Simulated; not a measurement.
**Question.** Each is relaxed and computed with DFT-PBE with PAW potentials. Which is the only one with a gap?
(A) TlBr, P-6m2 (Tl on 1a, Br on 1f)
(B) HfSi, P-6m2 (Hf on 1a, Si on 1f)
(C) TiSi, P-6m2 (Ti on 1a, Si on 1f)
(D) GeW, P-6m2 (W on 1a, Ge on 1f)

**Answer.** A, TlBr, P-6m2 (Tl on 1a, Br on 1f). TlBr: gap 2.30 eV (direct); TiSi: metal; GeW: metal; HfSi: metal. Constructed cells (a structure type filled with these elements, in neither database checked): TlBr, P-6m2 (Tl on 1a, Br on 1f); TiSi, P-6m2 (Ti on 1a, Si on 1f); GeW, P-6m2 (W on 1a, Ge on 1f); HfSi, P-6m2 (Hf on 1a, Si on 1f). All cells were relaxed under the symmetry of their starts (and spin orders); stability against distortions was not tested throughout. Rows with no word on spin ran without spin polarisation. Spin–orbit coupling is left out wherever it is not named.

Potentials: the later of the program's two PAW sets.
